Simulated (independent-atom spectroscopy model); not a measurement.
## Data sheet for LaSnRh from an independent-atom model

Density 8.659 g/cm³ (from a DFT-relaxed cell); formula mass 361 g/mol; mass fractions La 38.5 %, Sn 32.9 %, Rh 28.5 %.

**Neutron scattering length density.** Computed from tabulated neutron scattering lengths and cross sections; absorption goes as the wavelength, and magnetic scattering is left out. The compound holds a resonant absorber, so the scattering length and the 1/v rule are uncertain.

Wavelength 4.75 Å.

- Scattering length density: 2.95 × 10⁻⁶ Å⁻²
- Absorption coefficient: 5.90 cm⁻¹
- Incoherent coefficient: 0.0210 cm⁻¹
- N × coherent cross section (no crystal structure): 0.257 cm⁻¹
- 1/e length, absorption and incoherent: 1.69 mm
- X-ray scattering length density at Cu Kα (rₑNΣf₁, Henke): 61.5 × 10⁻⁶ Å⁻²

**Ion backscattering.** Calculated for a thin film: kinematic factor at the mean atomic weight, Rutherford cross section in the laboratory frame with L'Ecuyer screening, area = atoms × cross section. Energy loss, isotope splitting and nuclear resonances are left out, resolution is ideal, and atoms about as light as the ion give no peak.

Conditions: 1.5 MeV ⁴He ions, scattering angle 120°.

```
energy (keV)  assignment  relative intensity  kinematic factor  cross section (b/sr)
        1335          Rh                62.5            0.8898                  8.19
        1356          Sn                77.1            0.9038                  10.1
        1376          La               100.0            0.9172                  13.1
```
